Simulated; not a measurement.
GaN (wurtzite, P6_3mc) under volume change, LDA in a plane-wave PAW code, shape and atoms relaxed at each volume.

| V (Å³/atom) | E − E(relaxed) (meV/atom) | P (GPa) | gap on the k-mesh (eV) |
|---|---|---|---|
| 10.055 | 66.9 | 23.43 | 2.77 |
| 10.387 | 28.1 | 14.34 | 2.55 |
| 10.718 | 6.7 | 6.59 | 2.34 |
| 11.050 | 0.0 | 0.00 | 2.13 |
| 11.381 | 6.0 | -5.61 | 1.93 |
| 11.713 | 22.6 | -10.38 | 1.74 |
| 12.044 | 48.4 | -14.43 | 1.56 |

Q: What does a third-order Birch–Murnaghan fit give for V₀, B₀ and B′?

A: V₀ = 11.05 Å³/atom, B₀ = 202 GPa, B′ = 4.4.

Q: How does the gap respond to pressure near equilibrium?

A: dE_g/d ln V ≈ -6.7 eV, so dE_g/dP = −(dE_g/d ln V)/B₀ ≈ 33 meV/GPa (for the gap sampled on this mesh).

Symmetry was held in the LDA relaxation. Spin–orbit coupling is left out wherever it is not named.

Potentials: the earlier of the program's two PAW sets. The files were generated under PBE; for other functionals the program regenerates the frozen cores, and for LDA and PBEsol the local potential too.
